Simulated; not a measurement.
# MoPt, first-principles data

MoPt (CsCl type, Pm-3m), a = b = c = 3.1579 Å, α = β = γ = 90.00°.

Space group Pm-3m (No. 221), CsCl type; conventional cell a = 3.158 Å, b = 3.158 Å, c = 3.158 Å, α = 90.00°, β = 90.00°, γ = 90.00°.

Method: r²SCAN (plane waves, PAW). Structure relaxed to zero pressure with the same functional. Other levels are named where they apply.

### Cell and energy

| Item | Result |
|---|---|
| Volume per atom | 15.75 Å³ |
| Density | 15.35 g/cm³ |
| Formation energy from the elements (no fitted shifts) | 0.27 eV/atom |

### Electronic structure

| Quantity | Result |
|---|---|
| Electronic character | metallic (no gap) |
| Density of states at the Fermi level | 1.5 states/eV per atom (mean over ±0.08 eV) |
| Gap with spin–orbit coupling | none (metallic) |

### Mechanics

| Property | Result |
|---|---|
| Bulk modulus (Birch–Murnaghan fit) | 264 GPa |
| Pressure derivative B′ | 4.7 |
| Elastic constants (relaxed ions, GPa) | C11 = 59.8, C12 = 366, C44 = 97.2 |
| Mechanical stability | unstable (C has a negative eigenvalue) |

### Charges

| Item | Result |
|---|---|
| Bader charges | Pt -0.96, Mo +0.96 e |

The start of the workflow was typed in or built on a structure type; neither database checked (COD, Materials Project) lists it. It is a hypothetical cell, not a stable phase at this level. The r²SCAN relaxation kept the symmetry of its start. No spin polarisation was allowed. Its formation energy is positive at this level, so it is unstable against the elements, and with C11 below C12 it is not even metastable: a tetragonal shear lowers its energy. As this level gives no gap, shear constants depend on the k-mesh and smearing (Fermi–Dirac, 0.1 eV here). On the denser mesh and wider smearing of the elastic run this cell carries a stress of 0.3 GPa. The references are the lowest solids computed at this level, not always the standard phases. Spin–orbit coupling is left out wherever it is not named.

Potentials: the later of the program's two PAW sets.
